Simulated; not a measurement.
# Computed properties of CrB$_{2}$

CrB2:
```
CrB2
1.0
   -1.41384     1.41384     2.95841
    1.41384    -1.41384     2.95841
    1.41384     1.41384    -2.95841
Cr B
1 2
Direct
  0.00000   0.00000   0.00000
  0.35692   0.35692   0.00000
  0.64308   0.64308   0.00000
```

Space group I4/mmm (No. 139), MoSi2 or CaC2 type; conventional cell a = b = 2.828 Å, c = 5.917 Å, α = β = γ = 90.00°.

Method: PBEsol in a plane-wave PAW code. The cell and atoms are relaxed at this level. Other levels are named where they apply.

**Cell and energy**

Volume per atom: 7.88 Å³
Density: 5.17 g/cm³
Formation energy from the elements (no fitted shifts): 0.28 eV/atom

**Electronic structure**

Electronic character: metallic (no gap)
Density of states at the Fermi level: 0.76 states/eV per atom (mean over ±0.08 eV)

**Magnetism**

- Magnetic order = non-magnetic (starting moments vanished)

**Mechanics**

- Bulk modulus (Birch–Murnaghan fit) = 264 GPa
- Pressure derivative B′ = 4.0

**Phonons**

Highest zone-centre frequency: 27.55 THz
Zone-centre stability: no imaginary mode at Γ

The cell is a constructed one: a structure type filled with these elements; neither database checked (COD, Materials Project) lists it. COD files the formula under space group No. 191, so this cell is another polymorph or a model. Whether it is the stable phase at ambient conditions was not checked. Symmetry was held in the PBEsol relaxation. The workflow began spin-polarised and lost its moments. As this level gives no gap, phonon frequencies hold no LO–TO term and depend on the k-mesh and smearing (Fermi–Dirac, 0.1 eV here). The references are the lowest solids computed at this level, not always the standard phases.

Potentials: the earlier of the program's two PAW sets. The files were generated under PBE; for other functionals the program regenerates the frozen cores, and for LDA and PBEsol the local potential too.
